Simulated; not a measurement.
Simulated powder pattern, Co Kα, λ = 1.79026 Å (kinematic, ideal powder, no thermal factors, no anomalous dispersion; the 30 strongest lines at most, above 1 %, up to 2θ = 90°):

```csv
2θ (°),I/Imax (%)
37.72,100
43.84,30
63.73,38
76.49,33
80.56,6.2
```

The pattern belongs to a structure relaxed with plane-wave PAW LDA.

Q: Which compound is it?
(A) InP, zinc blende
(B) BeS, zinc blende
(C) SnS, Pnma (Sn on 4c, S on 4c)
(D) TiS2, CdI2 type

A: B, BeS, zinc blende

Q: Give the lattice parameters.

A: a = 4.796 Å.

Space group F-43m (zinc blende). The LDA relaxation kept the symmetry of its start.

Potentials: the earlier of the program's two PAW sets. The files were generated under PBE; for other functionals the program regenerates the frozen cores, and for LDA and PBEsol the local potential too.
